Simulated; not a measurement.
ZrO2:
```cif
data_O8Zr4
_chemical_formula_sum 'Zr4 O8'
_space_group_name_H-M_alt 'Pca21'
_space_group_IT_number 29
_space_group_name_Hall 'P 2c -2ac'
_cell_length_a 5.28672
_cell_length_b 5.07216
_cell_length_c 5.09777
_cell_angle_alpha 90.000
_cell_angle_beta 90.000
_cell_angle_gamma 90.000
loop_
_atom_site_label
_atom_site_type_symbol
_atom_site_symmetry_multiplicity
_atom_site_Wyckoff_symbol
_atom_site_fract_x
_atom_site_fract_y
_atom_site_fract_z
_atom_site_occupancy
Zr1 Zr 4 a 0.46950 0.73358 0.24881 1
O1 O 4 a 0.27079 0.46375 0.00010 1
O2 O 4 a 0.63411 0.06767 0.10710 1
```

Relaxed with r²SCAN. 

Problem. HSE06 on this cell (PAW) gives a gap of 5.51 eV. What does r²SCAN give?

Solution. 4.40 eV.

Cost on shared cores: the r²SCAN run (SCF on a 5×6×6 mesh, then bands and DOS) about 6 core-minutes (a rough figure), the HSE06 run (SCF on 3×3×3, then a few points) roughly 2.7 core-minutes; the tasks are unlike.

Space group Pca2_1. Symmetry was held in the r²SCAN relaxation. No spin polarisation was allowed. Scalar-relativistic: spin–orbit coupling is off unless named, which matters more the heavier the elements.

Potentials: the earlier of the program's two PAW sets. The files were generated under PBE; for other functionals the program regenerates the frozen cores, and for LDA and PBEsol the local potential too.

The program is a plane-wave DFT code.
